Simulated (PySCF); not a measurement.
## What different calculations give for BrHg+ (SMILES [Br][Hg+])

```tsv
quantity	value	level	conditions
highest occupied level	-16.81 eV	HF/def2-TZVPD, PySCF	[1]
highest occupied level	-13.20 eV	PBE/def2-TZVPD, PySCF	[2]
highest occupied level	-14.35 eV	PBE0/def2-TZVPD, PySCF	[2]
highest occupied level	-13.42 eV	r2SCAN/def2-TZVPD, PySCF	[1]
highest occupied level	-16.59 eV	ωB97X/def2-TZVPD, PySCF	[2]
mean static polarisability	43.4 bohr³	HF/def2-TZVPD, PySCF	[1]
mean static polarisability	43.7 bohr³	PBE/def2-TZVPD, PySCF	[2]
mean static polarisability	43.5 bohr³	PBE0/def2-TZVPD, PySCF	[2]
mean static polarisability	43.3 bohr³	r2SCAN/def2-TZVPD, PySCF	[1]
mean static polarisability	44.1 bohr³	ωB97X/def2-TZVPD, PySCF	[2]
orbital gap	9.07 eV	HF/def2-TZVPD, PySCF	[1]
orbital gap	1.12 eV	PBE/def2-TZVPD, PySCF	[2]
orbital gap	3.18 eV	PBE0/def2-TZVPD, PySCF	[2]
orbital gap	1.47 eV	r2SCAN/def2-TZVPD, PySCF	[1]
orbital gap	7.54 eV	ωB97X/def2-TZVPD, PySCF	[2]
```

[1] gas phase, geometry PBE0-D3(BJ)/def2-TZVP. [2] gas phase, geometry r2SCAN-D4/def2-TZVP.

Levels differ between rows, so values are not all on one footing.
